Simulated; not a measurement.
BN (wurtzite, space group No. 186) under volume change, the unnamed program at the LDA level (PAW), shape and atoms relaxed at each volume.

```json
[
 {"V (Å³/atom)": "5.234", "E − E(relaxed) (meV/atom)": "67.4", "P (GPa)": "44.91", "gap on the k-mesh (eV)": "4.69"},
 {"V (Å³/atom)": "5.407", "E − E(relaxed) (meV/atom)": "28.5", "P (GPa)": "27.78", "gap on the k-mesh (eV)": "4.78"},
 {"V (Å³/atom)": "5.579", "E − E(relaxed) (meV/atom)": "6.8", "P (GPa)": "12.91", "gap on the k-mesh (eV)": "4.85"},
 {"V (Å³/atom)": "5.752", "E − E(relaxed) (meV/atom)": "0.0", "P (GPa)": "-0.01", "gap on the k-mesh (eV)": "4.92"},
 {"V (Å³/atom)": "5.924", "E − E(relaxed) (meV/atom)": "[?]", "P (GPa)": "[?]", "gap on the k-mesh (eV)": "[?]"},
 {"V (Å³/atom)": "6.097", "E − E(relaxed) (meV/atom)": "[?]", "P (GPa)": "[?]", "gap on the k-mesh (eV)": "[?]"},
 {"V (Å³/atom)": "6.269", "E − E(relaxed) (meV/atom)": "51.0", "P (GPa)": "-29.52", "gap on the k-mesh (eV)": "5.09"}
]
```

Question: What belongs in the gaps?

Answer: 
- 5.924, E − E(relaxed) (meV/atom): 6.2
- 5.924, P (GPa): -11.24
- 5.924, gap on the k-mesh (eV): 4.99
- 6.097, E − E(relaxed) (meV/atom): 23.7
- 6.097, P (GPa): -21.02
- 6.097, gap on the k-mesh (eV): 5.04

Question: What does a third-order Birch–Murnaghan fit give for V₀, B₀ and B′?

Answer: V₀ = 5.75 Å³/atom, B₀ = 401 GPa, B′ = 3.7.

Question: How does the gap respond to pressure near equilibrium?

Answer: dE_g/d ln V ≈ 2.2 eV, so dE_g/dP = −(dE_g/d ln V)/B₀ ≈ -5.5 meV/GPa (for the gap sampled on this mesh).

Space group P6_3mc (wurtzite). Symmetry was held in the LDA relaxation.

Potentials: the earlier of the program's two PAW sets. The files were generated under PBE; for other functionals the program regenerates the frozen cores, and for LDA and PBEsol the local potential too.
